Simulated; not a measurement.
**NbTeS4: competing structures**

Level of theory: DFT PBE, scalar-relativistic, plane waves, PAW. Settings: cutoff 420 eV, Γ-centred meshes spaced at most about 0.3 Å⁻¹, and about 0.25 Å⁻¹ or finer for metals (2π included), Gaussian smearing. Spin is collinear in cells that carry moments; the others ran without spin or lost their moments.

Energies over the elements count from the elements' standard structures at the same level, with no fitted energy shifts.

Temperature and zero-point effects are left out. Larger cells and other orderings weren't all tried, so the list isn't exhaustive. Weakly bound directions are ill-defined at this level, which has no dispersion term (P-6m2, F-43m at 36.4 Å³/atom), and this can change margins and order among such cells. Spin–orbit coupling, which can matter for Te, is left out. In P-6m2, Cmmm, I422, P4/mmm, F-43m at 17.6 Å³/atom an odd number of electrons in the primitive cell allows no gap without spin; a larger cell or a magnetic state could open one. A magnetic state wasn't ruled out in cells without spin, among them P-6m2, Cmmm, I422, P4/mmm, F-43m at 17.6 Å³/atom. The reference forms of S and Te are held partly by dispersion forces, which this level lacks. The magnetic state reached may not be the lowest.

Invented guesses were relaxed alike, and ends that match in structure, energy and magnetic state were merged. ΔE counts from the first row. Coordination counts S atoms around Nb and Te (those within 1.25 times the shortest such distance or 1.15 times the sum of covalent radii, 1.27 where that leaves under three; the shortest distance is added where it exceeds 1.18 times the sum of covalent radii). The ends were matched against large subsets of the Crystallography Open Database and the Materials Project, so a missing match doesn't prove that a structure is unreported.

```tsv
#	reached from	type and space group	atoms	Å³/atom	coordination	ΔE (meV/atom)	gap on mesh (eV)	moments	in databases
1	NbMoSe4 type (P-6m2)	P-6m2 (No. 187)	6	24.5	Nb 6, Te 6	0	0.00	none	no match
2	TiSnO4 type (Cmmm)	Cmmm (No. 65)	6	23.6	Nb 6, Te 6	29	0.00	none	no match
3	MnCoSn4 type (I422)	I422 (No. 97)	6	18.9	Nb 8, Te 8	421	0.00	none	no match
4	AlTlF4 type (P4/mmm)	P4/mmm (No. 123)	6	26.7	Nb 6, Te 8 from 3.5 Å	524	0.00	none	no match
5	LaYMg4 type (F-43m)	F-43m (No. 216)	6	17.6	Nb 12, Te 12 from 3.1 Å	1170	0.00	none	no match
6	random cell	F-43m (No. 216)	6	36.4	Nb 12 from 3.9 Å, Te 4	1623	0.00	parallel, 3.2 μB	no match
```

The lowest: Space group P-6m2 (No. 187), hexagonal, a = 3.486 Å, c = 13.970 Å. Nb is surrounded by 6 S at 2.52 Å; Te has 6 S at 2.69 Å; S on its first site is surrounded by 3 Te at 2.69 Å; around S on its second site lie 3 Nb at 2.52 Å. Its energy over the elements is −0.31 eV/atom. It lies below the elements, which doesn't yet make it stable against other compounds or structures. An observed structure of this formula, if there is one, may be missing.

```cif
data_structure
_symmetry_space_group_name_H-M 'P 1'
_symmetry_Int_Tables_number 1
_cell_length_a 3.4856
_cell_length_b 3.4856
_cell_length_c 13.9700
_cell_angle_alpha 90.000
_cell_angle_beta 90.000
_cell_angle_gamma 120.000
_cell_volume 146.99
loop_
_atom_site_label
_atom_site_type_symbol
_atom_site_fract_x
_atom_site_fract_y
_atom_site_fract_z
_atom_site_occupancy
Nb1 Nb 0.00000 0.00000 0.50000 1
Te1 Te 0.00000 0.00000 0.00000 1
S1 S 0.66667 0.33333 0.12731 1
S2 S 0.33333 0.66667 0.39124 1
S3 S 0.33333 0.66667 0.60876 1
S4 S 0.66667 0.33333 0.87269 1
```

The second: Space group Cmmm (No. 65), orthorhombic, a = 8.623 Å, b = 8.726 Å, c = 3.761 Å. Around Nb lie 6 S at 2.46–2.47 Å; Te has 6 S at 2.64–2.76 Å; around S on a site of symmetry 2mm lie 1 Nb at 2.46 Å and 2 Te at 2.64 Å; S on a site of symmetry m2m has 2 Nb at 2.47 Å and 1 Te at 2.76 Å. Counting S atoms around Nb and Te, the first and the second both have Nb 6, Te 6. Cells relaxed within their symmetry can be saddle points.

Space group Cmmm (No. 65). a = 8.623 Å, b = 8.726 Å, c = 3.761 Å, α = 90.00°, β = 90.00°, γ = 90.00°
```csv
atom,site,symmetry,x,y,z
Nb,2c,mmm,0.5000,0.0000,0.5000
Te,2a,mmm,0.0000,0.0000,0.0000
S,4h,2mm,0.2145,0.0000,0.5000
S,4i,m2m,0.5000,0.8158,0.0000
```

Some structure types and database cells were kept out of the candidates from the start, so a known form may be missing.
